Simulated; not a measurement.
How far is this InSb from the hull?

Level of theory: DFT PBE, scalar-relativistic, plane waves, PAW. Settings: cutoff 420 eV, Γ-centred meshes spaced at most about 0.3 Å⁻¹, and about 0.25 Å⁻¹ or finer for metals (2π included), Gaussian smearing. No spin polarisation.

The zero of energy is the elements' standard structures at the same level; no fitted shifts are applied.

All energies are static (0 K, no zero-point motion). Spin–orbit coupling, which can matter for Sb, is left out.

The competitors are the elements and 5 reference phases of this chemical system (from databases or known types: In2Sb, In3Sb, In5Sb3, InSb, InSb3), relaxed at the same level; other known phases may be missing.

The candidate was reached from: random cell.

```cif
data_structure
_symmetry_space_group_name_H-M 'P4/mmm'
_symmetry_Int_Tables_number 123
_cell_length_a 3.2999
_cell_length_b 3.2999
_cell_length_c 5.1916
_cell_angle_alpha 90.000
_cell_angle_beta 90.000
_cell_angle_gamma 90.000
_cell_volume 56.53
loop_
_atom_site_label
_atom_site_type_symbol
_atom_site_symmetry_multiplicity
_atom_site_Wyckoff_symbol
_atom_site_fract_x
_atom_site_fract_y
_atom_site_fract_z
_atom_site_occupancy
In1 In 1 c 0.50000 0.50000 0.00000 1
Sb1 Sb 1 b 0.00000 0.00000 0.50000 1
```

Task: Where does it stand against these competitors?

Result: Not the lowest form: another structure of the same formula lies lower. Its formation energy is 0.082 eV/atom. The lowest competing phase at this composition is this:

| phase | space group | source | share of atoms | ΔE_f (eV/atom) |
| --- | --- | --- | --- | --- |
| InSb | F-43m (No. 216) | COD | 1.0000 | -0.128 |

The candidate lies 0.21 eV/atom above this phase. The guess has relaxed into a known cell: it matches a COD cell. A listed cell this far over the hull points to a high-pressure or hypothetical entry, or to an error of the functional. It has the CuAu (L1_0) type.
